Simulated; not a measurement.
Data sheet: MoRu (DFT)

MoRu:
```
CELL_PARAMETERS angstrom
      2.75337     0.00000     0.00000
     -1.37668     2.38449     0.00000
      0.00000     0.00000     4.42559
ATOMIC_POSITIONS crystal
  Mo 0.66667 0.33333 0.00000
  Ru 0.33333 0.66667 0.50000
```

Space group P-6m2 (No. 187); conventional cell a = 2.753 Å, b = 2.753 Å, c = 4.426 Å, α = 90.00°, β = 90.00°, γ = 120.00°.

Method: DFT-r²SCAN with PAW potentials. Structure relaxed to zero pressure with the same functional. Other levels are named where they apply.

### Cell and energy

```
Quantity                                                    Result
-----------------------------------------------------  -----------
Volume per atom                                           14.53 Å³
Density                                                11.26 g/cm³
Formation energy from the elements (no fitted shifts)  94 meV/atom
```

### Electronic structure

```
Item                                                                         Value
------------------------------------  --------------------------------------------
Electronic character                                             metallic (no gap)
Density of states at the Fermi level  0.79 states/eV per atom (mean over ±0.08 eV)
Gap with spin–orbit coupling                                       none (metallic)
```

### Mechanics

```
Item                                                                                          Value
--------------------------------------------  -----------------------------------------------------
Bulk modulus (Birch–Murnaghan fit)                                                          293 GPa
Pressure derivative B′                                                                          4.4
Elastic constants (relaxed ions, GPa)         C11 = 451, C12 = 248, C13 = 175, C33 = 554, C44 = 113
Mechanical stability                                         stable (all eigenvalues of C positive)
Hill bulk and shear moduli                                                          294 and 119 GPa
Young's modulus                                                                             316 GPa
Poisson's ratio                                                                                0.32
Debye temperature from the elastic constants                                                  445 K
```

### Phonons

```
Property                                        Value
-----------------------------  ----------------------
Highest zone-centre frequency                145 cm⁻¹
Zone-centre stability          no imaginary mode at Γ
```

### Charges

```
Property                     Result
-------------  --------------------
Bader charges  Mo +0.44, Ru -0.44 e
```

The workflow started from a Materials Project entry (that database holds measured and hypothetical structures alike); the Crystallography Open Database copy checked does not list it. With Mo and Ru taken as one species the cell has the higher symmetry P6_3/mmc, so it may be an ordered model of a mixed-site phase. Its standing as an ambient phase is unchecked. The cell was relaxed with r²SCAN under the symmetry of its start. No spin polarisation was allowed. As this level gives no gap, shear constants depend on the k-mesh and smearing (Fermi–Dirac, 0.1 eV here). As this level gives no gap, phonon frequencies hold no LO–TO term and depend on the k-mesh and smearing (Fermi–Dirac, 0.1 eV here). Axis ratios of metals converge slowly with the k-mesh, so a and c are less sure than the volume. On the denser mesh and wider smearing of the elastic run this cell carries a stress of 0.4 GPa. The references are the lowest solids computed at this level, not always the standard phases. Spin–orbit coupling is left out wherever it is not named.

Potentials: the later of the program's two PAW sets.
